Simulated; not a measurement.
W₂NS₂:
```yaml
crystal:
  lattice:
    - [3.01732, 0.00000, 0.00000]
    - [-1.50866, 2.61308, 0.00000]
    - [0.00000, 0.00000, 38.00000]
  atoms:
    - { symbol: S, position: [0.33333, 0.66667, 0.42050] }
    - { symbol: W, position: [0.66667, 0.33333, 0.46331] }
    - { symbol: N, position: [0.00000, 0.00000, 0.50000] }
    - { symbol: W, position: [0.33333, 0.66667, 0.53669] }
    - { symbol: S, position: [0.66667, 0.33333, 0.57950] }
```
The layer is periodic in x and y and isolated along z.

Relaxed with r²SCAN+D4.

Question: All from the unnamed program at the r²SCAN+D4 level (PAW), unless another level is named. Give the electronic character.

Answer: metallic.

Question: Give the gap with spin–orbit coupling.

Answer: none.

Question: Predict the work function.

Answer: 5.19 eV.

Space group P-3m1 (M2XT2 MXene (fcc sites)-type). The layer was typed in or built on a layer type; whether it exists free-standing was not checked. Symmetry was held in the r²SCAN+D4 relaxation; its stability against distortions is not shown here. The workflow began spin-polarised and lost its moments. Spin–orbit coupling is left out wherever it is not named.

Potentials: the later of the program's two PAW sets.
